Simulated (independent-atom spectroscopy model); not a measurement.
Simulated microprobe data: single-scattering Monte Carlo (8000 tracks, Dirac elastic cross sections, Joy-Luo stopping), k-ratios against notional pure-element standards, absorption on the way out, no fluorescence or Coster-Kronig feeding. H to Be give no line.

Task: At 15 keV and take-off angle 40° a compound of density 4.383 g/cm³ gives the k-ratios Ca Kα 0.267, Ga Lα 0.617. It holds only these elements. What is its simplest formula?

Result: The composition follows by iterating the matrix correction: Ca₃Ga₅, with mass fractions Ca 25.6 %, Ga 74.4 %. The matrix corrections, mass fraction over k-ratio, are Ca 0.96, Ga 1.21; the escaping fractions of the generated X-rays are Ca 0.91, Ga 0.61.

Run: 0.75 s of CPU time on 1 thread of Intel(R) Xeon(R) Processor @ 2.60GHz (shared host), peak memory 0.87 GiB. The time includes the standards where they had not yet been cached.
